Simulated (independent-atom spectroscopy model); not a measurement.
**Ion backscattering of SmMn₂Si₂**

Material: SmMn₂Si₂, density 6.432 g/cm³ (from a DFT-relaxed cell). Calculated for a thin film: kinematic factor at the mean atomic weight, Rutherford cross section in the laboratory frame with L'Ecuyer screening, area = atoms × cross section. Energy loss, isotope splitting and nuclear resonances are left out, resolution is ideal, and atoms about as light as the ion give no peak.

Conditions: 1.5 MeV ⁴He ions, scattering angle 160°.

```
energy (keV)  assignment  relative intensity  kinematic factor  cross section (b/sr)
         860          Si                10.0            0.5731                 0.461
        1130          Mn                32.6            0.7534                  1.51
        1353          Sm               100.0            0.9019                  9.25
```

Problem. How do the shares of the listed intensity compare with the atomic fractions?

Solution. Sm: 70.1 % of the intensity, 20.0 % of the atoms; Mn: 22.9 % of the intensity, 40.0 % of the atoms; Si: 7.0 % of the intensity, 40.0 % of the atoms. The Rutherford cross section grows roughly as Z².
